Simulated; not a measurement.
ZnO (rock salt, Fm-3m), a = b = c = 4.2675 Å, α = β = γ = 90.00°; the cell used has 2 atoms.

Relaxed with r²SCAN. Independent-particle spectrum: no excitons, no local fields, no scissors shift; 0.1 eV broadening; ε₁ of the summed bands alone.

**Question.** Tabulate the dielectric function from r²SCAN (plane waves, PAW).

**Answer.** 

```tsv
E (eV)	ε₁ xx	ε₂ xx
0.0	4.45	0.00
0.3	4.45	0.00
0.6	4.47	0.00
0.9	4.50	0.00
1.2	4.55	0.00
1.5	4.62	0.00
1.8	4.71	0.00
2.1	4.83	0.00
2.4	5.00	0.00
2.7	5.26	0.00
3.0	5.89	0.18
3.3	5.93	0.94
3.6	5.80	1.31
3.9	5.67	1.60
4.2	5.56	1.84
4.5	5.45	2.05
4.8	5.34	2.24
5.1	5.26	2.41
5.4	5.21	2.59
5.7	5.22	2.81
6.0	5.38	3.21
6.3	4.60	4.39
6.6	3.70	3.87
6.9	3.51	3.41
7.2	3.61	3.07
7.5	4.00	2.85
7.8	5.12	2.85
8.1	5.97	6.79
8.4	1.51	6.74
8.7	0.48	4.97
9.0	0.46	3.62
9.3	0.89	2.69
9.6	1.56	2.53
9.9	1.90	2.71
10.2	2.10	2.75
10.5	2.15	3.21
10.8	1.70	3.44
11.1	1.28	3.17
11.4	1.11	2.71
11.7	1.39	2.30
12.0	1.83	2.20
```

**Question.** From ε at 4.5 eV (xx: 5.45 + 2.05i), find n, k, the normal reflectivity and the absorption coefficient.

**Answer.** n = 2.37, k = 0.432, R = 18 %, α = 2kE/ħc = 200000 cm⁻¹.

With all bands, ε∞ without local fields is 4.68. DFPT, with local fields, gives 4.77.

This is a known high-pressure phase of the composition, computed here at zero pressure and temperature. The r²SCAN relaxation kept the symmetry of its start; of distortions, only those at the zone centre were tested. The volume moved by 16 % from the start of the relaxation.

Potentials: the later of the program's two PAW sets.
